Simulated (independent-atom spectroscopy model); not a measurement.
Calculated for a thin film: kinematic factor at the mean atomic weight, Rutherford cross section in the laboratory frame with L'Ecuyer screening, area = atoms × cross section. Energy loss, isotope splitting and nuclear resonances are left out, resolution is ideal, and atoms about as light as the ion give no peak. Conditions: 2 MeV ⁴He ions, scattering angle 120°.

Q: Every element of the compound shows at least one peak. Which elements are present, and in what ratio?

| energy (keV) | relative intensity |
| --- | --- |
| 704 | 3.8 |
| 1555 | 28.7 |
| 1757 | 100.0 |

In this model the signal per atom, relative to the largest, is 0.0189 for the peak at 704, 0.287 for the peak at 1555, 1.00 for the peak at 1757.

A: TiNbC₂. Assignments: 704 C, 1555 Ti, 1757 Nb. Intensity over signal per atom gives C 3.8/0.0189 ≈ 200, Ti 28.7/0.287 ≈ 100, Nb 100.0/1.00 ≈ 100, in the ratio 2 : 1 : 1.
